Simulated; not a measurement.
CmSe (CsCl-type structure)

The computed numbers are results of PBE with spin–orbit coupling (two-component spinors) in a plane-wave PAW code at 420 eV, 10×10×10 k-mesh, Gaussian smearing of 0.05 eV; PAW files: the program's generated set soft_2.

```
Cm Se
1.0
     3.60170    0.00000    0.00000
     0.00000    3.60170    0.00000
     0.00000    0.00000    3.60170
Cm Se
1 1
Direct
  0.00000 0.00000 0.00000
  0.50000 0.50000 0.50000
```

This is a trial structure: such lanthanide and actinide compounds mostly take the rock-salt structure.

Cell and atoms are those of this level's equilibrium.

Spin axis [001] (Cartesian).

```yaml
Space_group: Pm-3m (No. 221)
Volume: 23.36 Å³/atom
f_electrons_orthogonalised_atomic_orbitals: Cm 7.19
```

(1) What does PBE+SOC give for the band gap?

(2) Estimate the site spin moments at this level of theory (PBE+SOC).

Answers:

(1) zero (metallic).

(2) Cm 5.96 μB.

Of the 7.19 f electrons on Cm, 3.93 have j = 5/2 and 3.26 have j = 7/2, a share of 55 % in j = 5/2. Without spin–orbit coupling the share would be 6/14 = 43 %, in the jj limit 83 %, so the shell stands 29 % of the way to jj coupling; exchange, which aligns spins across both levels, holds it back.

Without a U the 5f levels of Cm lie too near the Fermi level, so their share of the states there, and what hangs on it, is overstated. Site moments are of spin, integrated over Gaussian weights of 0.5 Å, which gives about a tenth less on f atoms than spheres do. Only parallel moments were tried, so the real magnetic order may be another.

A lower state of the open shells can't be excluded.

On the Cm 5f shell the spin moment is 6.42 μB and the orbital moment 0.37 μB, parallel to it, 6.79 μB net (projected on atomic orbitals, along the moments' axis).

Timing: the run behind this (2 atoms in its input, 2 SCF iterations) took 2.4 min on 4 threads (processor not recorded). The program was a development build.
